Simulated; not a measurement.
# Calculated 17O NMR of the central transition for Li₂CuPO₄

Cell: a Materials Project structure (computed, not necessarily an observed phase), taken as it stands.

```cif
data_Li2CuPO4
_symmetry_space_group_name_H-M 'P3_121'
_symmetry_Int_Tables_number 152
_cell_length_a 4.9647
_cell_length_b 4.9647
_cell_length_c 12.0297
_cell_angle_alpha 90.000
_cell_angle_beta 90.000
_cell_angle_gamma 120.000
loop_
_atom_site_label
_atom_site_type_symbol
_atom_site_symmetry_multiplicity
_atom_site_Wyckoff_symbol
_atom_site_fract_x
_atom_site_fract_y
_atom_site_fract_z
Li Li 6 c 0.3380 0.9134 0.5840
Cu Cu 3 b 0.0000 0.3206 0.1667
P P 3 a 0.0000 0.2324 0.6667
O13 O 6 c 0.0995 0.8140 0.9726
O14 O 6 c 0.0865 0.4513 0.5652
```

One atom of each set is listed.

Level of theory: DFT, r2SCAN, plane waves and PAW, scalar-relativistic, 500 eV cutoff, Γ-centred 6×6×2 k-points, Fermi–Dirac smearing 0.02 eV.

17O has I = 5/2 and Q = -25.58 mb (Pyykkö 2018); at 11.7 T its Larmor frequency is ν₀ = 67.6 MHz. Only the quadrupole interaction is simulated: positions count from each site's isotropic chemical shift, and J coupling is left out, as are shift anisotropy and dipolar coupling, which fast spinning averages.

(1) What does the 17O spectrum (fast magic-angle spinning) show for each site?

Answers

(1) 

| site | first shell | C_Q (MHz) | η | P_Q (MHz) | δ_QIS (ppm) | breadth (kHz) |
| --- | --- | --- | --- | --- | --- | --- |
| O13 | 1 P at 1.58 Å, 1 Cu at 1.96 Å, 2 Li at 2.00–2.01 Å; also 2 Li at 3.14–3.28 Å | -5.71 | 0.29 | 5.79 | -44.0 | 6.81 |
| O14 | 1 P at 1.55 Å, 2 Li at 1.95–2.00 Å; also 2 Cu at 2.69–2.88 Å | -5.46 | 0.07 | 5.46 | -39.2 | 5.80 |

δ_QIS = −(ν_Q²/30ν₀²)[I(I+1) − 3/4](1 + η²/3) × 10⁶ ppm with ν_Q = 3|C_Q|/[2I(2I−1)]; it falls as 1/B₀² in ppm, and the breadth as 1/B₀ in kHz.

At O13 and O14 V_zz points along its shortest bond, to P (within 11°) in each case.

At this cell the principal stresses reach 5 GPa in size with r2SCAN, which can matter for small gradients. The largest force is 0.5 eV/Å, so the atoms aren't at the calculated equilibrium and relaxing them would move these values.

Run time: the run behind this (24 atoms in its input) took 2.1 min (wall time) on one thread of Arm Neoverse V1. Launch command: `dft run input.yaml --threads 1 --pin off --max-ram 2560MiB --backend cpu --events-out ev --progress --plain --runs-dir out`. The host was shared, and the program was a development build.
